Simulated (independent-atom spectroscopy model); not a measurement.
Microprobe k-ratios of Ca₃Mn₂O₇

Material: Ca₃Mn₂O₇, density 4.269 g/cm³ (from a cell in the Crystallography Open Database). k-ratios are calculated against notional pure-element standards by Monte Carlo with 8000 tracks; absorption is included, secondary fluorescence is not, and H to Be give no line. Absorption of lines under 1 keV comes from tables that are poor there, so their k-ratios are uncertain by tens of per cent; lines near an edge of the matrix are ill-defined too.

Beam 10 keV at normal incidence, take-off angle 52.5°.

```tsv
line	mass share (%)	k-ratio	k / mass fraction	escaping fraction	mean depth (nm)
Ca Kα	35.1	0.343	0.98	0.98	160
Mn Kα	32.1	0.274	0.85	0.99	110
O Kα	32.7	0.181	0.55	0.42	220
```

Run: 0.55 s of CPU time on 1 thread of Intel(R) Xeon(R) Processor @ 2.60GHz (shared host), peak memory 0.87 GiB. The time includes the standards where they had not yet been cached.
